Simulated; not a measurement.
**Data sheet: Zr (DFT)**

Zr:
```cif
data_Zr
_chemical_formula_sum 'Zr1'
_space_group_name_H-M_alt 'P 1'
_space_group_IT_number 1
_cell_length_a 3.01505
_cell_length_b 3.01505
_cell_length_c 3.01505
_cell_angle_alpha 109.471
_cell_angle_beta 109.471
_cell_angle_gamma 109.471
loop_
_space_group_symop_operation_xyz
  'x, y, z'
loop_
_atom_site_label
_atom_site_type_symbol
_atom_site_fract_x
_atom_site_fract_y
_atom_site_fract_z
_atom_site_occupancy
Zr1 Zr 0.00000 0.00000 0.00000 1
```

Space group Im-3m (No. 229), bcc (W type); conventional cell a = b = c = 3.481 Å, α = β = γ = 90.00°.

Method: plane-wave PAW LDA. Structure relaxed to zero pressure with the same functional. Other levels are named where they apply.

### Cell and energy

```yaml
volume_per_atom: 21.10 Å³
density: 7.18 g/cm³
```

### Electronic structure

```yaml
electronic_character: metallic (no gap)
Density of states at the Fermi level: 1.4 states/eV per atom (mean over ±0.08 eV)
```

### Mechanics

```yaml
Bulk modulus (Birch–Murnaghan fit): 96.5 GPa
Pressure derivative B′: 2.9
Elastic constants (relaxed ions, GPa): C11 = 97.2, C12 = 99.0, C44 = 28.4
mechanical_stability: marginal (the smallest eigenvalue of C is near zero)
```

This is a known high-temperature phase of the composition, computed here at zero pressure and temperature. Symmetry was held in the LDA relaxation; its stability against distortions is not shown here. The run is not spin-polarised. As this level gives no gap, shear constants depend on the k-mesh and smearing (Fermi–Dirac, 0.1 eV here). Spin–orbit coupling is left out wherever it is not named.

Potentials: the later of the program's two PAW sets.
